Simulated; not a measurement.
A starting guess for Sc₄N₃O:

```xyz
8
Lattice="4.5109 0.0000 0.0000 0.0000 4.5109 0.0000 0.0000 0.0000 4.5109" Properties=species:S:1:pos:R:3 pbc="T T T"
Sc     0.0000     2.2555     2.2555
Sc     0.0000     0.0000     0.0000
Sc     2.2555     2.2555     0.0000
Sc     2.2555     0.0000     2.2555
O      2.2555     2.2555     2.2555
N      2.2555     0.0000     0.0000
N      0.0000     2.2555     0.0000
N      0.0000     0.0000     2.2555
```

**Question.** What pressure does DFT-r²SCAN with PAW potentials find here?

**Answer.** -4.0 GPa.

**Question.** Cell and atoms are relaxed under the start's symmetry. What changes?

**Answer.** The volume shrinks by 2.0 % and the energy changes by -3 meV/atom; space group Pm-3m. Structure at the end of this first relaxation, on a coarse k-mesh:
```xyz
8
Lattice="4.4814 0.0000 0.0000 0.0000 4.4814 0.0000 0.0000 0.0000 4.4814" Properties=species:S:1:pos:R:3 pbc="T T T"
Sc     0.0000     2.2407     2.2407
Sc     0.0000     0.0000     0.0000
Sc     2.2407     2.2407     0.0000
Sc     2.2407     0.0000     2.2407
O      2.2407     2.2407     2.2407
N      2.2407     0.0000     0.0000
N      0.0000     2.2407     0.0000
N      0.0000     0.0000     2.2407
```

The start of the workflow was typed in or built on a structure type; neither database checked (COD, Materials Project) lists it. Whether it is the stable phase at ambient conditions was not checked. Symmetry was held in the r²SCAN relaxation; whether a distortion lowers the energy is not shown. The run is not spin-polarised.

Potentials: the earlier of the program's two PAW sets. The files were generated under PBE; for other functionals the program regenerates the frozen cores, and for LDA and PBEsol the local potential too.
